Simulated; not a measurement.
ZnO (rock salt, Fm-3m), DFT-PBEsol with PAW potentials: ε∞ = 5.43, cell volume 19.40 Å³. Infrared-active transverse modes:

```
ω_TO (cm⁻¹)  oscillator strength S_xx (e²/amu)
-----------  ---------------------------------
234.0                                   0.4500
```

Problem. Compute the static dielectric constant.

Solution. Each mode adds (4.921e7/V) S/ω²: 20.85. So ε0 = 26.3.

Problem. What LO frequency does the Lyddane–Sachs–Teller relation give?

Solution. ω_LO = ω_TO √(ε0/ε∞) = 515 cm⁻¹.

This is a known high-pressure phase of the composition, computed here at zero pressure and temperature. Symmetry was held in the PBEsol relaxation; its stability against distortions is not shown here.

Potentials: the earlier of the program's two PAW sets. The files were generated under PBE; for other functionals the program regenerates the frozen cores, and for LDA and PBEsol the local potential too.
